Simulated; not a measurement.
An input:

Input:
```yaml
crystal:
  lattice:
    - [5.9783332371, 0.0, 0.0]
    - [0.0, 6.7146801072, 0.0]
    - [0.0, 0.0, 3.2141749864]
  atoms:
    - { symbol: Sb, position: [0.1824891284, 0.3588106492, 0.0] }
    - { symbol: Sb, position: [0.8175108716, 0.6411893508, 0.0] }
    - { symbol: Sb, position: [0.6824891284, 0.1411893508, 0.5] }
    - { symbol: Sb, position: [0.3175108716, 0.8588106492, 0.5] }
    - { symbol: Ru, position: [0.0, 0.0, 0.0] }
    - { symbol: Ru, position: [0.5, 0.5, 0.5] }
kpoints:
  mp_grid: { grid: [5, 4, 9] }
  band_path:
    path:
      - [[0.0, 0.0, 0.0], [0.5, 0.0, 0.0], [0.5, 0.5, 0.0], [0.0, 0.5, 0.0], [0.0, 0.0, 0.0], [0.0, 0.0, 0.5], [0.5, 0.0, 0.5], [0.5, 0.5, 0.5], [0.0, 0.5, 0.5], [0.0, 0.0, 0.5]]  # Γ-X-S-Y-Γ-Z-U-R-T-Z
      - [[0.5, 0.0, 0.0], [0.5, 0.0, 0.5]]  # X-U
      - [[0.0, 0.5, 0.0], [0.0, 0.5, 0.5]]  # Y-T
      - [[0.5, 0.5, 0.0], [0.5, 0.5, 0.5]]  # S-R
      - [VBM, CBM]
    npoints: 9
hamiltonian:
  xc: r2scan
  pseudopotentials: { kind: paw }
scf:
  n_extra_bands: 12
  convergence: { dr2_threshold: 0.0000000001 }
  occupations: { method: fixed }
checkpoint: { write: static.run }
output:
  forces: true
  stress: true
  eigenvalues: true
  cutoff_correction: 700 eV
  dos:
    e_range: [-15.0, 12.0]
    de: 0.05
    nscf_kmesh: { grid: [7, 6, 13] }
    projected: { site_lists: { cell: [Ru, Sb] } }
```

**Question.** How many symmetry operations and irreducible k-points will the run report?

**Answer.** 8 operations, 45 of 180 k-points.

**Question.** With a cutoff of 500 eV, how many plane waves at Γ?

**Answer.** 3275.

It took roughly 3 core-minutes on shared server cores.

Space group Pnnm. The workflow started from a Materials Project entry (that database holds measured and hypothetical structures alike); the Crystallography Open Database files this formula in space group No. 58, but the cells were not matched. Whether it is the stable phase at ambient conditions was not checked. Symmetry was held in the r²SCAN relaxation; its stability against distortions is not shown here. No spin polarisation was allowed. Scalar-relativistic: spin–orbit coupling is off unless named, which matters more the heavier the elements.

Potentials: the later of the program's two PAW sets.

The program is a plane-wave DFT code.
